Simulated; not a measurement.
A run. Input:

Input:
```yaml
crystal:
  lattice:
    - [2.9331448219, 0.0, 0.0]
    - [-1.4665724109, 2.5401779287, 0.0]
    - [0.0, 0.0, 40.0]
  periodic: [true, true, false]
  atoms:
    - { symbol: N, position: [0.6666666667, 0.3333333333, 0.4122676727] }
    - { symbol: Si, position: [0.0, 0.0, 0.4248366939] }
    - { symbol: N, position: [0.0, 0.0, 0.46826204] }
    - { symbol: Cr, position: [0.3333333333, 0.6666666667, 0.4965243377] }
    - { symbol: N, position: [0.0, 0.0, 0.5247174026] }
    - { symbol: Ge, position: [0.0, 0.0, 0.5710073373] }
    - { symbol: N, position: [0.6666666667, 0.3333333333, 0.5877323273] }
kpoints:
  mp_grid: { grid: [18, 18, 1] }
hamiltonian:
  xc: r2scan
  dispersion: d4
  pseudopotentials: { kind: paw }
scf:
  occupations: { method: gaussian, width: 0.005 }
relax:
  f_tol: 0.005
  max_steps: 150
output:
  eigenvalues: true
  stress: true
  write_potential: true
  volumetric_format: []
```

Output (shortened):

```
WARN output.stress: scf.convergence.dr2_threshold = 2.5e-8 eV (the default of a walk held to its f_tol) is looser than the 7e-10 eV advised for a printed …
Relaxation: its limit of steps is 150 (relax.max_steps)
Pseudopotentials: kind: paw
Pseudopotential: N, paw, valence charge 5
Pseudopotential: Si, paw, valence charge 4
Pseudopotential: Cr, paw, valence charge 14
Pseudopotential: Ge, paw, valence charge 14
Functional definition: r2SCAN
Crystal: 7 atoms, lattice volume = 298.028 Å³
Basis set: ecut = 500 eV, 7645 PW (Γ), exchange–correlation on 96×96×1200 points (64 copies of the dense FFT grid, shifted against one another)
Bands: 33, of which v1, the nominal top of the filled ones, is band 26 counted from 1 (25 counted from 0)
Symmetry: 6 space group operations
Space group: P3m1 (ITA 156), of the structure as read, at distance tolerance 6.7e-5 Å
k-points: 37 of 324 (time reversal used)
PAW frozen core: N, regenerated for the run's functional
PAW frozen core: Si, regenerated for the run's functional
PAW frozen core: Cr, regenerated for the run's functional
PAW frozen core: Ge, regenerated for the run's functional
Initial wavefunctions: pseudopotential atomic-orbital guess
Eigensolver: davidson
Functional: x = r2scan, c = r2scan; τ floored in thin density (d = 2e-4 eV/Å³)
all-band conjugate gradients solve this SCF's bands
WARN: dispersion: an atom stands within reach of a switch of its C6 between two reference coordination numbers of its element …
SCF 1 converged in 11 iterations: F = -9868.163301 eV  dr2 = 6.60e-8
relax step   1: F+E_penalty+E_count = -9868.16330101 eV  Δ(F+E_penalty+E_count) = +0.000e0 eV  max|allowed force component| = 5.100e-1 eV/Å  Δτ_max = 0.0000 Å  (11 SCF iters, dr2 threshold 6.25e-7 eV, accepted)
density extrapolation: transplant  |δρ|_rms = 4.511e-2 e/Å³  SAD shift = 1.541e-2 e/Å³
Crystal: 7 atoms, lattice volume = 298.028 Å³
Initial density: handed on by an earlier stage of this run
Initial wavefunctions: those handed on with the density
WARN: dispersion: an atom stands within reach of a switch of its C6 between two reference coordination numbers of its element …
SCF 2 converged in 6 iterations: F = -9868.174421 eV  dr2 = 1.51e-5
  Residual-converged pass: ⟨swp⟩=1.1  Hψ=1374  notcnv=0  max |occ|·‖R‖ = 7.1e-9 eV (tolerance 1.0e-8 eV)  dr2=1.51e-5  dr2_τ=3.56e-7  dr2_onsite=1.82e-7  max |Δocc| = 1.0e-103
relax step   2: F+E_penalty+E_count = -9868.17442105 eV  Δ(F+E_penalty+E_count) = -1.112e-2 eV  max|allowed force component| = 2.754e-1 eV/Å  Δτ_max = 0.0235 Å  (6 SCF iters, dr2 threshold 1.63e-5 eV, accepted)
density extrapolation: transplant  |δρ|_rms = 4.529e-2 e/Å³  SAD shift = 1.414e-2 e/Å³
Crystal: 7 atoms, lattice volume = 298.028 Å³
WARN: dispersion: an atom stands within reach of a switch of its C6 between two reference coordination numbers of its element …
SCF 3 converged in 6 iterations: F = -9868.177181 eV  dr2 = 4.19e-6
  Residual-converged pass: ⟨swp⟩=1.0  Hψ=1369  notcnv=0  max |occ|·‖R‖ = 7.0e-9 eV (tolerance 1.0e-8 eV)  dr2=4.19e-6  dr2_τ=2.91e-7  dr2_onsite=4.29e-7  max |Δocc| = 3.3e-115
relax step   3: F+E_penalty+E_count = -9868.17718062 eV  Δ(F+E_penalty+E_count) = -2.760e-3 eV  max|allowed force component| = 6.012e-2 eV/Å  Δτ_max = 0.0125 Å  (6 SCF iters, dr2 threshold 4.74e-6 eV, accepted)
density extrapolation: transplant  |δρ|_rms = 4.539e-2 e/Å³  SAD shift = 9.253e-3 e/Å³
Crystal: 7 atoms, lattice volume = 298.028 Å³
WARN: dispersion: an atom stands within reach of a switch of its C6 between two reference coordination numbers of its element …
SCF 4 converged in 7 iterations: F = -9868.177230 eV  dr2 = 9.44e-8
relax step   4: F+E_penalty+E_count = -9868.17723020 eV  Δ(F+E_penalty+E_count) = -4.958e-5 eV  max|allowed force component| = 3.268e-2 eV/Å  Δτ_max = 0.0038 Å  (7 SCF iters, dr2 threshold 2.26e-7 eV, accepted)
density extrapolation: transplant  |δρ|_rms = 4.541e-2 e/Å³  SAD shift = 3.298e-3 e/Å³
Crystal: 7 atoms, lattice volume = 298.028 Å³
WARN: dispersion: an atom stands within reach of a switch of its C6 between two reference coordination numbers of its element …
SCF 5 converged in 7 iterations: F = -9868.177265 eV  dr2 = 1.33e-8
relax step   5: F+E_penalty+E_count = -9868.17726473 eV  Δ(F+E_penalty+E_count) = -3.454e-5 eV  max|allowed force component| = 1.313e-3 eV/Å  Δτ_max = 0.0017 Å  (7 SCF iters, accepted)
Crystal: 7 atoms, lattice volume = 298.028 Å³
WARN: dispersion: an atom stands within reach of a switch of its C6 between two reference coordination numbers of its element …
SCF 6 converged in 2 iterations: F = -9868.177265 eV  dr2 = 2.16e-8
WARN: The output density's exchange-correlation potential varies sharply where the density is thin …
SCF converged after 2 iterations
Free energy (F): -9868.177265 eV
Harris-Foulkes:  -9868.177265 eV  (|F-HF|=1.62e-8)
Internal energy: -9868.177265 eV  (E = F + TS)
E sigma→0 (E₀):  -9868.177265 eV
Fermi energy:    -5.513472 eV
--- Per-component energies (eV) ---
  E_band       = -1231.506436
  E_kinetic    = 1025.165158
  E_local      = -245418.779629  (includes V_loc(G=0)·N_el)
  E_nonlocal   = 704.868056
  E_hartree    = 121866.663236
  E_xc         = -498.537814
  E_vxc        = -659.067936  (∫ρ·V_xc dr)
  E_paw        = -4272.773956  (= ΣΔE_a)
  E_vpaw       = -655.417719  (= ΣTr[D̂ρ^β])
  E_aug_tail   = 0.000316  (compensation charges beyond the density's cutoff)
  E_vtau       = 38.421284  (kinetic-family band-sum trace: ∫τ·v_τ [+ j·A + Jᵃ·Aᵃ] dr)
  E_ewald      = 116727.441663
  E_disp       = -0.671512  (pairwise vdW)
  E_core_change = -1.552784  (= ΣΔE_core)
  E_smearing   =  0.000000  (= −TS)
  E_closure    = 0.000000  (closes the sum)
  Σ components = -9868.177265   (vs F -9868.177265, Δ=0.00e0)
--- Forces (eV/Å), atoms counted from 1 ---
  atom   1  N      0.00000000     0.00000000     0.00090414
  atom   2  Si     0.00000000     0.00000000    -0.00153180
  atom   3  N      0.00000000     0.00000000     0.00099415
  atom   4  Cr     0.00000000     0.00000000     0.00049784
  atom   5  N      0.00000000     0.00000000     0.00048662
  atom   6  Ge     0.00000000     0.00000000    -0.00011773
  atom   7  N      0.00000000     0.00000000    -0.00128565
  max |Σ_I F_I| component: 5.24e-5 eV/Å
--- 2D stress c σ (N/m, compression-positive) ---
      -12.162941       0.000000       0.000000
        0.000000     -12.162941       0.000000
        0.000000       0.000000       0.000000
  P = ½ c Tr σ = -12.1629 N/m
  The stress holds the Pulay correction. Without it, at fixed plane waves: P = -12.2433 N/m
  The stress includes an estimate of the error left by incomplete SCF convergence (largest component -0.0015 N/m …
--- Band table (eV; the first three rows and the last of 37) ---
  k-point 0: bands = ["-80.9269", "-51.0104", "-51.0104", "-50.8440", "-31.5887", "-31.5415", "-31.5415", "-31.3055", "-31.3055", "-25.4077", "-25.2757", "-22.7327", "-21.1956", "-14.3821", "-11.6289", "-9.8539", "-9.8539", "-9.4293", "-9.4218", "-9.4218", …
  k-point 1: bands = ["-80.9262", "-51.0165", "-51.0118", "-50.8429", "-31.5933", "-31.5370", "-31.5361", "-31.3079", "-31.3058", "-25.3526", "-25.2255", "-22.6964", "-21.1766", "-14.3440", "-11.6119", "-10.1170", "-9.9019", "-9.5304", "-9.3989", "-9.3599", …
  k-point 2: bands = ["-80.9242", "-51.0341", "-51.0158", "-50.8396", "-31.6057", "-31.5240", "-31.5219", "-31.3147", "-31.3065", "-25.1893", "-25.0755", "-22.5913", "-21.1221", "-14.2380", "-11.5753", "-10.7407", "-10.0415", "-9.8709", "-9.4458", "-9.3349", …
  k-point 36: bands = ["-80.9008", "-51.1637", "-51.1339", "-50.8020", "-31.6705", "-31.4381", "-31.4062", "-31.3433", "-31.3408", "-22.4077", "-21.7000", "-21.6533", "-20.8208", "-15.5448", "-14.8130", "-14.1277", "-13.6819", "-11.6883", "-11.3780", …
  ° read free of the cell's end (the report's vacuum.weakly_bound_levels)
  band table: 33 of 33 bands, residual norms ≤ 1.0e-3 eV
--- Relaxed structure (5 steps of the walk, 5 accepted, 0 SCFs on fresh bases) ---
  F+E_penalty+E_count = -9868.17726473 eV   max|allowed force component| = 1.313e-3 eV/Å
  cell:  # Å, volume = 298.0284 Å³
    - [2.933144821874491, -2.8867448059398114e-11, 0.0]
    - [-1.4665724109122455, 2.540177928736525, 0.0]
    - [0.0, 0.0, 40.0]
  atoms:
    - { symbol: N, position: [0.6666666666666666, 0.33333333333333337, 0.4129649923693968] }
    - { symbol: Si, position: [2.3745595960497784e-17, 8.96298731449889e-17, 0.42499078110984706] }
    - { symbol: N, position: [2.37291442251125e-17, 8.953997919110203e-17, 0.4684725892911402] }
    - { symbol: Cr, position: [0.3333333333333333, 0.6666666666666666, 0.4965740482685068] }
    - { symbol: N, position: [2.3823572893770945e-17, 9.005594703201309e-17, 0.5246038742761445] }
    - { symbol: Ge, position: [2.3806170394643372e-17, 8.996085800842655e-17, 0.5709535340627349] }
    - { symbol: N, position: [0.6666666666666666, 0.33333333333333337, 0.5867879921222298] }
```

Cost: about 15 core-minutes (a rough figure) on shared cores.

This run is a variant of the relaxed cell: strain +2 % along x, +2 % along y, atoms relaxed.

The layer was typed in or built on a layer type; whether it exists free-standing was not checked. It was run without spin polarisation, and no magnetic state of the chromium was tried, so a lower magnetic state isn't ruled out. The strained cell keeps its size and symmetry.

Potentials: the later of the program's two PAW sets.

The program is a plane-wave DFT code.
